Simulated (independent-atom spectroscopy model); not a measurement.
## Simulated characterisation of YPt

Density 10.682 g/cm³ (from a DFT-relaxed cell); formula mass 284 g/mol; mass fractions Y 31.3 %, Pt 68.7 %.

**Photoelectron survey.** Peak areas are calculated for a homogeneous solid (computed cross sections, dipole angular factors, TPP-2M paths, tabulated binding energies of the elements, no chemical shifts). The TPP-2M gap parameter is set to 0, which shortens the paths if the solid is an insulator. Listed are full shells bound by more than 14 eV, with kinetic energy above 150 eV and area above 1 % of the strongest (a doublet is listed only if both partners pass the cuts on binding and kinetic energy, and then whole if its stronger partner passes 1 %); Auger lines and the 2s levels of N, O and F are left out, and shallow levels are bands in real solids.

Conditions: photon energy 1486.7 eV, 54.7° between source and analyser.

```
binding energy (eV)  assignment  relative intensity
               23.1     Y 4p3/2                 6.2
               24.4     Y 4p1/2                 3.2
               43.8        Y 4s                 3.4
               51.7    Pt 5p3/2                10.6
               65.3    Pt 5p1/2                 4.5
               71.2    Pt 4f7/2                87.1
               74.5    Pt 4f5/2                68.4
              101.7       Pt 5s                 4.6
              155.8     Y 3d5/2                34.0
              157.7     Y 3d3/2                23.4
              298.8     Y 3p3/2                42.3
              310.6     Y 3p1/2                21.6
              314.6    Pt 4d5/2               100.0
              331.6    Pt 4d3/2                67.9
              392.0        Y 3s                16.8
              519.4    Pt 4p3/2                44.5
              609.1    Pt 4p1/2                15.4
              725.4       Pt 4s                12.5
```

**Photon attenuation.** Calculated by the mixture rule from the Elam, Ravel and Sieber tables (narrow beam).

```csv
hν (keV),μ/ρ (cm²/g),half-value layer (mm),photo (%),coherent (%),incoherent (%)
8.048,173.2,0.00375,97.2,2.7,0.0
17.48,103.5,0.00627,97.9,2.0,0.1
40,11.88,0.0546,93.3,5.8,0.8
50,6.582,0.0986,91.0,7.4,1.6
100,3.713,0.175,92.9,4.2,2.9
169,1.004,0.646,84.0,6.2,9.8
300,0.2893,2.24,63.3,7.5,29.2
511,0.1260,5.15,38.2,6.3,55.5
774,0.08093,8.02,23.2,4.4,72.5
```

**X-ray fluorescence.** Simulated primary fluorescence of a thick homogeneous sample (Sherman equation, xraylib cascade cross sections); no secondary enhancement or detector response. Only a fixed set of main lines is modelled (Kα, Kβ; from Sc Lℓ, Lη, Lα, Lβ1-4,6,15, Lγ1-3; from Gd Mα and Mβ, which are rough), and Siegbahn partners within 80 eV are merged at their weighted mean. Lines under 1 keV or 0.3 % are left out.

Conditions: 17.479 keV photons, incidence 30°, take-off 60° from the surface.

```
energy (keV)  assignment  relative intensity  depth (μm)
       1.922     Y Lα1,2                0.87        0.65
       1.996       Y Lβ1                0.43        0.70
       2.050    Pt Mα1,2                 2.1        0.74
       2.127       Pt Mβ                0.69        0.48
       8.266       Pt Lℓ                 2.3         2.4
       9.362      Pt Lα2                 5.4         2.7
       9.443      Pt Lα1                48.1         2.8
       9.975       Pt Lη                0.87         2.9
      10.840      Pt Lβ6                0.73         3.1
      10.854      Pt Lβ4                 3.3         3.1
      11.071      Pt Lβ1                35.3         3.2
      11.235      Pt Lβ3                 3.9         3.2
      11.248   Pt Lβ2,15                11.5         3.2
      12.942      Pt Lγ1                 6.1         2.8
      13.273      Pt Lγ2                0.76         2.9
      13.361      Pt Lγ3                0.85         2.6
      14.933     Y Kα1,2               100.0         2.7
      16.734     Y Kβ1,3                17.9         3.0
      17.013       Y Kβ2                 2.5         3.1
```

The depth is the 1/e sampling depth of each line in this geometry.

**Electron-excited X-ray lines.** Calculated thin-foil intensities (RBEB ionisation, xraylib yields and rates) for an ideal detector. Only a fixed set of main lines is modelled (Kα, Kβ; from Sc Lℓ, Lη, Lα, Lβ1-4,6,15, Lγ1-3; from Gd Mα and Mβ, which are rough), and Siegbahn partners within 80 eV are merged at their weighted mean. Lines under 0.5 % are left out.

Conditions: 200 keV beam, spectrum up to 20 keV.

```
energy (keV)  assignment  relative intensity
       1.686        Y Lℓ                 2.6
       1.762        Y Lη                0.96
       1.922     Y Lα1,2                66.0
       1.996       Y Lβ1                28.1
       2.050    Pt Mα1,2               100.0
       2.068     Y Lβ3,4                 4.2
       2.127       Pt Mβ                46.6
       2.347     Y Lγ2,3                0.57
       8.266       Pt Lℓ                 3.2
       9.362      Pt Lα2                 6.6
       9.443      Pt Lα1                57.8
       9.975       Pt Lη                0.64
      10.840      Pt Lβ6                0.78
      10.854      Pt Lβ4                 3.0
      11.071      Pt Lβ1                23.6
      11.235      Pt Lβ3                 3.6
      11.248   Pt Lβ2,15                11.9
      12.942      Pt Lγ1                 4.6
      13.273      Pt Lγ2                0.77
      13.361      Pt Lγ3                0.97
      14.933     Y Kα1,2                36.7
      16.734     Y Kβ1,3                 5.9
      17.013       Y Kβ2                0.81
```
